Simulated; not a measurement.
The relaxation started from an entry of Materials Project.

One stationary structure of Rb₂CrAgF₆. All values below come from r2SCAN (plane waves to 500 eV, PAW, scalar-relativistic).

```cif
data_AgCrF6Rb2
_chemical_formula_sum 'Rb2 Cr1 Ag1 F6'
_space_group_name_H-M_alt 'P 1'
_space_group_IT_number 1
_cell_length_a 6.08776
_cell_length_b 6.08776
_cell_length_c 6.08776
_cell_angle_alpha 60.000
_cell_angle_beta 60.000
_cell_angle_gamma 60.000
loop_
_space_group_symop_operation_xyz
  'x, y, z'
loop_
_atom_site_label
_atom_site_type_symbol
_atom_site_fract_x
_atom_site_fract_y
_atom_site_fract_z
_atom_site_occupancy
Rb1 Rb 0.25000 0.25000 0.25000 1
Rb2 Rb 0.75000 0.75000 0.75000 1
Cr1 Cr 0.00000 0.00000 0.00000 1
Ag1 Ag 0.50000 0.50000 0.50000 1
F1 F 0.22242 0.22242 0.77758 1
F2 F 0.77758 0.77758 0.22242 1
F3 F 0.77758 0.22242 0.22242 1
F4 F 0.22242 0.77758 0.77758 1
F5 F 0.22242 0.77758 0.22242 1
F6 F 0.77758 0.22242 0.77758 1
```

**Question.** Find the space group and the Wyckoff positions (tolerance 0.01 Å).

**Answer.** Space group Fm-3m (No. 225); a = b = c = 8.6094 Å, α = β = γ = 90.00°

```json
[
 {"atom": "Rb", "site": "8c", "symmetry": "-43m", "x": "0.2500", "y": "0.2500", "z": "0.2500"},
 {"atom": "Cr", "site": "4a", "symmetry": "m-3m", "x": "0.0000", "y": "0.0000", "z": "0.0000"},
 {"atom": "Ag", "site": "4b", "symmetry": "m-3m", "x": "0.5000", "y": "0.5000", "z": "0.5000"},
 {"atom": "F", "site": "24e", "symmetry": "4m.m", "x": "0.0000", "y": "0.0000", "z": "0.2224"}
]
```

**Question.** Give the shortest distances between elements (the closest pairs, up to four, under 3.6 Å).

**Answer.** Cr–F 1.91 Å; Ag–F 2.39 Å; F–F 2.71 Å; F–Rb 3.05 Å.

The volume per atom is 15.95 Å³, the density is 4.63 g/cm³ and the band gap is 2.93 eV, indirect (valence top at Γ, conduction bottom at X) (no spin-orbit coupling). The magnetic moment comes out as net 0.30 μB/atom, ferromagnetic.

Spin state reached: ferromagnetic (net 0.30 μB/atom), from parallel starting moments; other spin orders were not run from this start. The d or f electrons are treated with no Hubbard U.

The run could not lose the symmetry of its start.
